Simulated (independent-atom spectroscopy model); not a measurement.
## Angle-resolved photoemission from 1.1 nm InP on GaN

Simulated: angle-resolved photoelectron peak ratio of a uniform film on a substrate, with effective attenuation lengths from TPP-2M inelastic mean free paths (nominal band gaps) corrected for elastic scattering by the single-scattering albedo, Dirac-Hartree-Slater cross sections, magic-angle geometry in the dipole approximation. Angles are from the surface normal. Film InP (4.59 g/cm³) on GaN (6.15 g/cm³), photon energy 5414.7 eV, peaks In 2p3/2 (film) and Ga 2s (substrate).

Attenuation lengths: 3.05 nm for the film peak in the film, 6.67 nm for the substrate peak in the film and 5.36 nm in the substrate.

The ratio is R = R∞·[1 − exp(−d/(L_f cos θ))]/exp(−d/(L_s cos θ)), with L_f and L_s the first two lengths and R∞ = 1.711 the ratio of the bulk signals, which holds the third.

```csv
emission angle (°),film/substrate ratio
0,0.611
10,0.621
20,0.651
30,0.706
40,0.797
45,0.864
50,0.950
55,1.07
```
